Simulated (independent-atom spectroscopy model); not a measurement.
Calculated for a thin film: kinematic factor at the mean atomic weight, Rutherford cross section in the laboratory frame with L'Ecuyer screening, area = atoms × cross section. Energy loss, isotope splitting and nuclear resonances are left out, resolution is ideal, and atoms about as light as the ion give no peak. Conditions: 0.1 MeV ¹H ions, scattering angle 165°.

Question: Which composition gives this spectrum?

```
energy (keV)  relative intensity
        88.4                47.7
        93.5               100.0
```

In this model the signal per atom, relative to the largest, is 0.358 for the peak at 88.4, 1.00 for the peak at 93.5.

A. Co₂S
B. Co₉S₈
C. Co₃S₄
D. CoS₂

Answer: C. Assignments: 88.4 S, 93.5 Co. Intensity over signal per atom gives S 47.7/0.358 ≈ 130, Co 100.0/1.00 ≈ 100, in the ratio 4 : 3.
